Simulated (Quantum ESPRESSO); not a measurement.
```xyz
3
Lattice="3.3564 0.0000 0.0000 0.0000 3.3564 0.0000 0.0000 0.0000 15.8000" Properties=species:S:1:pos:R:3 pbc="T T T"
S      0.0000     1.6782    -1.4469
S      1.6782     0.0000     1.4469
Ge     0.0000     0.0000     0.0000
```

The PBEsol cell relaxed from Materials Project entry mp-1071032 was given a biaxial strain of -3 % in the plane, and the atoms were relaxed again, with the Coulomb interaction truncated along z.

Problem. What does PBEsol (pw.x of Quantum ESPRESSO, ONCV potentials, no spin-orbit coupling) give for the electronic structure near the Fermi level?

Solution. The PBEsol gap is indirect, 1.54 eV, from X to M; the smallest direct gap is 1.74 eV. The valence-band maximum lies 5.28 eV below the vacuum level. Spin-orbit splittings are left out.

This is a model layer cut from the bulk structure; whether it is stable on its own was not checked.
